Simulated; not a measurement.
# ⁷³Ge nuclear quadrupole resonance in La₅Ge₃O

Cell: a Materials Project structure (computed, not necessarily an observed phase), taken as it stands.

Space group P6_3/mcm (No. 193); a = 8.9821, c = 6.7399 Å, γ = 120.00°.

```csv
site,Wyckoff,site symmetry,x,y,z
La1,6g,m2m,0.0000,0.7709,0.2500
La7,4d,3.2,0.6667,0.3333,0.0000
Ge,6g,m2m,0.0000,0.3978,0.2500
O,2b,-3.m,0.0000,0.0000,0.0000
```

One atom of each set is listed.

All values are calculated (DFT, r2SCAN, plane waves and PAW, scalar-relativistic, 500 eV cutoff, Γ-centred 5×5×5 k-points, Fermi–Dirac smearing 0.05 eV), not measured.

⁷³Ge: I = 9/2, Q = -196.0 mb (year-2017 value). Static lattice, zero field.

Task: The simulated lines lie at 2.02, 2.73, 4.26, 4.75, 5.72 MHz. What are |C_Q|, η and |V_zz| at Ge?

Result: For I = 9/2 and η = 0 the lines are |C_Q|/24 times 1, 2, 3 and 4; η shifts the lowest up most. At large η the states mix, and weaker lines appear at sums of the main ones; lines under 5 % of the strongest are left out. Here |C_Q| = 34.5 MHz, η = 0.23 and |V_zz| = 7.28 × 10²¹ V/m². The calculation gives V_zz positive; the lines don't show the sign. The site has 7 La at 3.11–3.35 Å; also 2 La at 3.69 Å.

The run finds no gap above 0.1 eV (a metal, or nearly one), so the gradients can move by 10 % or more with the k-mesh. Without spin–orbit coupling (the program notes it for La) the gradients can shift by some per cent, and by up to a factor of two, as the program warns.

Run time: the run behind this (18 atoms in its input) took 3.7 min on 2 threads of Intel Xeon at 2.5 GHz (Skylake/Cascade Lake), with a peak memory of 2.7 GiB. Launch command: `dft run input.yaml --threads 2 --pin off --max-ram 5120MiB --backend cpu --events-out ev --progress --plain --runs-dir out`. The host was shared with other jobs. The program was a development build.
